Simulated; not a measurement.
**Question.** Each is relaxed and computed with PBE in a plane-wave PAW code. Which is the only metal?
A. GaP, zinc blende
B. InSe, P6_3/mmc (In on 4f, Se on 4f)
C. BP, Pm-3n (B on 6d, P on 6c)
D. InP, CsCl type

**Answer.** D, InP, CsCl type. InP: metal; InSe: gap 0.76 eV (direct); GaP: gap 1.58 eV (direct); BP: gap 0.63 eV (indirect). Constructed cells (a structure type filled with these elements, in neither database checked): InP, CsCl type. Typed or built starts, not in the databases checked: BP, Pm-3n (B on 6d, P on 6c). Not the usual ambient phase: InP, CsCl type; BP, Pm-3n (B on 6d, P on 6c). Weakly bound layers, chains or molecules computed without a dispersion correction, so cells and soft constants are ill determined: InSe, P6_3/mmc (In on 4f, Se on 4f). All cells were relaxed under the symmetry of their starts (and spin orders); stability against distortions was not tested throughout. Spin–orbit coupling is left out wherever it is not named.

Potentials: the earlier of the program's two PAW sets.
